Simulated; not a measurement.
Computed properties of SiOs

SiOs:
```xyz
2
Lattice="2.9340 0.0000 0.0000 0.0000 2.9340 0.0000 0.0000 0.0000 2.9340" Properties=species:S:1:pos:R:3 pbc="T T T"
Si     1.4670     1.4670     1.4670
Os     0.0000     0.0000     0.0000
```

Space group Pm-3m (No. 221), CsCl type; conventional cell a = b = c = 2.9340 Å, α = β = γ = 90.00°.

Method: the unnamed program at the PBEsol level (PAW). The cell and atoms are relaxed at this level. Other levels are named where they apply.

**Cell and energy**

```yaml
volume_per_atom: 12.63 Å³
density: 14.35 g/cm³
Formation energy from the elements (no fitted shifts): -0.41 eV/atom
```

**Electronic structure**

```yaml
electronic_character: metallic (no gap)
Density of states at the Fermi level: 0.12 states/eV per atom (mean over ±0.08 eV)
Gap with spin–orbit coupling: none (metallic)
```

**Mechanics**

```yaml
Bulk modulus (Birch–Murnaghan fit): 308 GPa
Pressure derivative B′: 4.8
Elastic constants (relaxed ions, GPa): C11 = 609, C12 = 162, C44 = 106
mechanical_stability: stable (all eigenvalues of C positive)
hill_bulk_and_shear_moduli: 311 and 144 GPa
Young's modulus: 374 GPa
Poisson's ratio: 0.30
debye_temperature_from_the_elastic_constants: 452 K
```

**Phonons**

```yaml
highest_zone_centre_frequency: 7.33 THz
zone_centre_stability: no imaginary mode at Γ
```

The first step of the workflow began from a Materials Project structure, measured or hypothetical; the Crystallography Open Database copy checked does not list it. COD files the formula under space group No. 198. Whether it is the stable phase at ambient conditions was not checked. The PBEsol relaxation kept the symmetry of its start. No spin polarisation was allowed. As this level gives no gap, shear constants depend on the k-mesh and smearing (Fermi–Dirac, 0.1 eV here). As this level gives no gap, phonon frequencies hold no LO–TO term and depend on the k-mesh and smearing (Fermi–Dirac, 0.1 eV here). The references are the lowest solids computed at this level, not always the standard phases. Scalar-relativistic: spin–orbit coupling is off unless named, which matters more the heavier the elements.

Potentials: the later of the program's two PAW sets.
